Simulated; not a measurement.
### Question
Each is relaxed and computed with DFT-PBE with PAW potentials. Which is the only metal?
A) HfSi2, Cmcm (Si on 4c, Hf on 4c, Si on 4c)
B) SiGe, Pmma (Si on 2e, Si on 2f, Ge on 2e, Ge on 2f)
C) HfS2, rutile
D) HfSiO4, I4_1/amd (Hf on 4a, Si on 4b, O on 16h)

### Answer
A, HfSi2, Cmcm (Si on 4c, Hf on 4c, Si on 4c). HfSi2: metal; HfSiO4: gap 5.31 eV (indirect); HfS2: gap 0.44 eV; SiGe: gap 0.37 eV (indirect). Constructed cells (a structure type filled with these elements, in neither database checked): HfS2, rutile. Typed or built starts, not in the databases checked: SiGe, Pmma (Si on 2e, Si on 2f, Ge on 2e, Ge on 2f). All cells were relaxed under the symmetry of their starts (and spin orders); stability against distortions was not tested throughout. Rows with no word on spin ran without spin polarisation. Scalar-relativistic: spin–orbit coupling is off unless named, which matters more the heavier the elements.

Potentials: the later of the program's two PAW sets.
